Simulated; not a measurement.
## RbErSe₂, before and after

The guess for RbErSe₂ was made by a generator: random cell by space group and Wyckoff sites (R-3m, No. 166). The dimensions are guesses.

start:

Space group R-3m:H (No. 166). a = 5.543 Å, b = 5.543 Å, c = 15.886 Å, α = 90.00°, β = 90.00°, γ = 120.00°
| atom | site | symmetry | x | y | z |
| --- | --- | --- | --- | --- | --- |
| Rb | 3b | -3m | 0.6667 | 0.3333 | 0.8333 |
| Er | 3a | -3m | 0.0000 | 0.0000 | 0.0000 |
| Se | 6c | 3m | 0.0000 | 0.0000 | 0.6686 |

Level of theory: DFT PBE, scalar-relativistic, plane waves, PAW, and for the lanthanide a 4f-in-core norm-conserving potential. Cutoff 770 eV, Gaussian smearing, Γ-centred meshes. Cell and atoms relax first on a coarse mesh, the cell is then made exact in the group found at 0.06 to 0.08 Å, and last on a converged mesh; the steps can't lower the symmetry of their start. No spin polarisation.

end:

Space group R-3m:H (No. 166). a = 4.206 Å, b = 4.206 Å, c = 23.940 Å, α = 90.00°, β = 90.00°, γ = 120.00°
```tsv
atom	site	symmetry	x	y	z
Rb	3b	-3m	0.6667	0.3333	0.8333
Er	3a	-3m	0.0000	0.0000	0.0000
Se	6c	3m	0.0000	0.0000	0.7313
```

The symmetry stays R-3m (No. 166). The volume per atom shrinks by 13.2 %, from 35.2 to 30.6 Å³. The shortest distance goes from 2.68 Å (Rb–Se) to 2.88 Å (Er–Se). The ratio c/a of the conventional cell changes by a factor of 1.99.

```json
{
  "Volume per atom": "30.56 Å³",
  "Density": "5.58 g/cm³",
  "Energy over the elements": "−1.740 eV/atom",
  "Gap on the 6×6×6 mesh of the 4-atom cell": "1.99 eV"
}
```

The zero of energy is the elements' standard structures at the same level; no fitted shifts are applied. Whether it is stable depends on the other phases of the system, which aren't compared here.

The last run used Gaussian smearing of 0.02 eV. Kohn–Sham gaps at this level usually fall short of measured ones. The reference form of Se is held partly by dispersion forces, which this level lacks. A later test with randomly moved atoms came back to the same energy, though modes that don't fit the test's cell weren't probed.

The lanthanide is trivalent by construction, without f bands, f moments or other valences. The reference runs of the other elements, and any phases without the lanthanide, used 420 eV, which shifts energies against them by under 10 meV/atom. The lanthanide's reference is the lowest of its hcp, dhcp and fcc cells.

Of two of the runs behind this (PBE cell relaxation; inputs of 4 atoms), the shorter needed 82 s of wall time and the longer 83 s, on one thread of Arm Neoverse V1. Launch command: `dft run input.yaml --threads 1 --pin off --max-ram 2816MiB --backend cpu --events-out ev --progress --plain --runs-dir out`. The hosts were shared with other jobs. The program was a development build.
